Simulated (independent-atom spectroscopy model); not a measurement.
Ion backscattering of Nb₃Sb

Material: Nb₃Sb, density 9.139 g/cm³ (from a cell in the Crystallography Open Database). Calculated for a thin film: kinematic factor at the mean atomic weight, Rutherford cross section in the laboratory frame with L'Ecuyer screening, area = atoms × cross section. Energy loss, isotope splitting and nuclear resonances are left out, resolution is ideal, and atoms about as light as the ion give no peak.

Conditions: 2 MeV ⁴He ions, scattering angle 160°.

```tsv
energy (keV)	assignment	relative intensity	kinematic factor	cross section (b/sr)
1692	Nb	100.0	0.8460	2.29
1760	Sb	51.5	0.8802	3.54
```

**Question.** How do the shares of the listed intensity compare with the atomic fractions?

**Answer.** Nb: 66.0 % of the intensity, 75.0 % of the atoms; Sb: 34.0 % of the intensity, 25.0 % of the atoms. The Rutherford cross section grows roughly as Z².
